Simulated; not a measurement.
Values for one crystal, relaxed and computed with DFT-r²SCAN with PAW potentials; other levels are named.

```yaml
volume_per_atom: 28.90 Å³
electronic_character: metallic (no gap)
Gap with spin–orbit coupling: none (metallic)
Density of states at the Fermi level: 0.53 states/eV per atom (mean over ±0.08 eV)
Formation energy from the elements (no fitted shifts): 0.037 eV/atom
```

Which of these materials gives this?
A) In5Bi3, I4/mcm (In on 4c, In on 16l, Bi on 4a, Bi on 8h)
B) BiRh, NiAs type
C) ZrIn3, I4/mmm (Zr on 2a, In on 4d, In on 2b)
D) YIn3, Cu3Au type

A, In5Bi3, I4/mcm (In on 4c, In on 16l, Bi on 4a, Bi on 8h)

The workflow started from a Materials Project entry (that database holds measured and hypothetical structures alike); the Crystallography Open Database files this formula in space group No. 140, but the cells were not matched. Its standing as an ambient phase is unchecked. The r²SCAN relaxation kept the symmetry of its start; its stability against distortions is not shown here. The references are the lowest solids computed at this level, not always the standard phases. Scalar-relativistic: spin–orbit coupling is off unless named, which matters more the heavier the elements.

Potentials: the later of the program's two PAW sets.
